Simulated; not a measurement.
Property card for TaRu

TaRu (L1₀ or tetragonal B2, P4/mmm), a = b = 3.056 Å, c = 3.424 Å, α = β = γ = 90.00°.

Space group P4/mmm (No. 123), L1₀ or tetragonal B2; conventional cell a = 3.0562 Å, b = 3.0562 Å, c = 3.4240 Å, α = 90.00°, β = 90.00°, γ = 90.00°.

Method: the unnamed program at the PBE level (PAW). The cell and atoms are relaxed at this level. Other levels are named where they apply.

### Cell and energy

* **Volume per atom**: 15.99 Å³
* **Density**: 14.64 g/cm³
* **Formation energy from the elements (no fitted shifts)**: -0.31 eV/atom

### Electronic structure

Electronic character: metallic (no gap)
Density of states at the Fermi level: 1.0 states/eV per atom (mean over ±0.08 eV)

### Mechanics

- Bulk modulus (Birch–Murnaghan fit): 251 GPa
- Pressure derivative B′: 4.3

The workflow started from an entry of the Crystallography Open Database (COD), which files this formula under 2 space groups. Whether it is the stable phase at ambient conditions was not checked. Symmetry was held in the PBE relaxation; its stability against distortions is not shown here. The run is not spin-polarised. Axis ratios of metals converge slowly with the k-mesh, so a and c are less sure than the volume. The references are the lowest solids computed at this level, not always the standard phases. Spin–orbit coupling is left out wherever it is not named.

Potentials: the later of the program's two PAW sets.
